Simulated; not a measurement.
# In₄Ru and its competing phases

Level of theory: DFT PBE, scalar-relativistic, plane waves, PAW. All cells share a 420 eV cutoff and Γ-centred k meshes spaced at most about 0.3 Å⁻¹ (2π included). No spin polarisation.

Formation energies are uncorrected and refer to the elements' standard structures at the same level.

Temperature and zero-point effects are left out.

The competitors are the elements and 2 reference phases of this chemical system (from databases or known types: In3Ru, InRu), relaxed at the same level; other known phases may be missing.

The candidate was reached from: random cell.

Space group F-43m (No. 216). a = 8.063 Å, b = 8.063 Å, c = 8.063 Å, α = 90.00°, β = 90.00°, γ = 90.00°
```csv
atom,site,symmetry,x,y,z
In,16e,.3m,0.1249,0.1249,0.8751
Ru,4c,-43m,0.2500,0.2500,0.2500
```

The lowest competing mixture at this composition:

```tsv
phase	space group	source	share of atoms	ΔE_f (eV/atom)
In	-	element	0.2000	-0.0017
In3Ru	P4_2/mnm (No. 136)	Materials Project	0.8000	-0.141
```

The lowest database cell of In (-0.0017) lies slightly below the reference, hence the non-zero entry.

Question: What are the hull's energy here, the candidate's formation energy and its margin?

Answer: The hull lies at -0.113 eV/atom, the weighted sum of the last column. The candidate has 0.738 eV/atom, which is 0.85 eV/atom above it. The candidate matches no cell in the subsets of the Crystallography Open Database and the Materials Project at hand. A phase this far over the hull is unlikely to be made.
